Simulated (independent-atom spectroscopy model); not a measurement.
## X-ray reflectivity of Bi₂Se₃ / MgO

Calculated: specular X-ray reflectivity by Parratt recursion with Névot-Croce roughness and Henke factors; no beam divergence or background; θ is the grazing angle of incidence, not 2θ. Photon energy 6930.3 eV; layers from the top.

| layer | density (g/cm³) | thickness (nm) | roughness of its top (nm) |
| --- | --- | --- | --- |
| Bi₂Se₃ | 6.14 | 22 | 0.39 |
| MgO | 3.58 | substrate | 0.23 |

(θ (°), log₁₀ R): (0.100, -0.03), (0.150, -0.04), (0.200, -0.06), (0.250, -0.09), (0.300, -0.13), (0.350, -0.25), (0.400, -0.64), (0.450, -1.28), (0.500, -1.29), (0.550, -1.59), (0.600, -2.07), (0.650, -2.02), (0.700, -2.03), (0.750, -2.34), (0.800, -2.72), (0.850, -2.60), (0.900, -2.54), (0.950, -2.77), (1.000, -3.18), (1.050, -3.13), (1.100, -2.97), (1.150, -3.09), (1.200, -3.46), (1.250, -3.63), (1.300, -3.40), (1.350, -3.37), (1.400, -3.63), (1.450, -4.02), (1.500, -3.86), (1.550, -3.68), (1.600, -3.79), (1.650, -4.18), (1.700, -4.35), (1.750, -4.06), (1.800, -4.00), (1.850, -4.24), (1.900, -4.69), (1.950, -4.52), (2.000, -4.28), (2.050, -4.35), (2.100, -4.73), (2.150, -5.04), (2.200, -4.67), (2.250, -4.54), (2.300, -4.73), (2.350, -5.25), (2.400, -5.19), (2.450, -4.84), (2.500, -4.83), (2.550, -5.18), (2.600, -5.71), (2.650, -5.28), (2.700, -5.05), (2.750, -5.17), (2.800, -5.70), (2.850, -5.92), (2.900, -5.40), (2.950, -5.30), (3.000, -5.57), (3.050, -6.31)

The reflectivity stays below one half from 0.4° on. Away from its ends the grid shows 11 minima deeper than 0.02 in log₁₀ R, and log₁₀ R is -6.3 at 3.05°.
